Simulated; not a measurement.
# CmTe in the wurtzite structure

Level of theory: DFT, PBE, scalar-relativistic, collinear spin; plane waves to 420 eV with PAW datasets, Γ-centred 10×10×4 mesh, 0.05 eV Gaussian smearing. The datasets are the program's generated set soft_2.

```yaml
crystal:
  lattice:
    - [4.43239, 0.00000, 0.00000]
    - [-2.21620, 3.83857, 0.00000]
    - [0.00000, 0.00000, 9.51284]
  atoms:
    - { symbol: Cm, position: [0.66667, 0.33333, 0.97328] }
    - { symbol: Cm, position: [0.33333, 0.66667, 0.47328] }
    - { symbol: Te, position: [0.66667, 0.33333, 0.65192] }
    - { symbol: Te, position: [0.33333, 0.66667, 0.15192] }
```

This is a trial structure: such lanthanide and actinide compounds mostly take the rock-salt structure.

The geometry is fixed. Moments are started on Cm in several ways. Signs follow the order of those atoms. q is the propagation vector of an order in a doubled cell, in units of this cell's reciprocal vectors; doubled cells take an equivalent mesh or are counted from a ferromagnetic run in the same cell, unless said otherwise. Energies count from the first row, the state in which the cell was relaxed.

The starts:
- ferromagnetic
- no spin polarisation
- antiferromagnetic in the cell, signs +-
- antiparallel, q = (0, 0, 1/2), signs ++--
- antiparallel, q = (0, 1/2, 0), signs ++--

Problem. Which start ends lowest?

Solution. Lowest: ferromagnetic.

```csv
start,largest typed moment (μB),ΔE (meV/atom),gap on the mesh (eV),P (GPa),final spin moments (μB)
ferromagnetic,7.59*,0.0,metal,0.0,Cm 6.89
no spin polarisation,0.00,2516.7,metal,-1.4,none
"antiferromagnetic in the cell, signs +-",7.00,21.7,0.04,0.1,"Cm 6.74, -6.74"
"antiparallel, q = (0, 0, 1/2), signs ++--",7.00,12.7,metal,0.0,"Cm 6.74, 6.89, -6.74, -6.89"
"antiparallel, q = (0, 1/2, 0), signs ++--",7.00,19.6,metal,0.2,"Cm 6.70, -6.70"
```

A star marks runs that didn't start from the typed moments alone: they went on from the state of an earlier run.

The program noted a lower state or an instability beside: antiparallel, q = (0, 0, 1/2), signs ++--. The lower rows of the table may be what it saw.

The atoms aren't at rest in: no spin polarisation (forces up to 0.32 eV/Å), so relaxing would lower that row.

The row without spin polarisation prices the pairing of the open shell's electrons, not a magnetic ordering energy.

Gaps under about 0.06 eV aren't resolved at this smearing.

Only orders that fit these small cells were tried, so the real crystal's order may be another.

Without a U the 5f levels of Cm lie too near the Fermi level, so their share of the states there, and what hangs on it, is overstated. No spin–orbit coupling, a notable omission for heavy elements. Site moments are of spin, integrated over atomic spheres.

A lower state of the open shells can't be excluded.

Timing: 7 of the runs behind this (inputs of 4 to 8 atoms) took 24 s to 3.4 min of wall time each (median 2 min), on 2 threads (processor not recorded). Of these: PBE single point (5 runs, 4 to 8 atoms), 24 s to 3.1 min each; PBE fixed-volume relaxation (4 atoms), 2.9 min. The times give a sense of scale, and aren't a controlled comparison. The program was a development build.
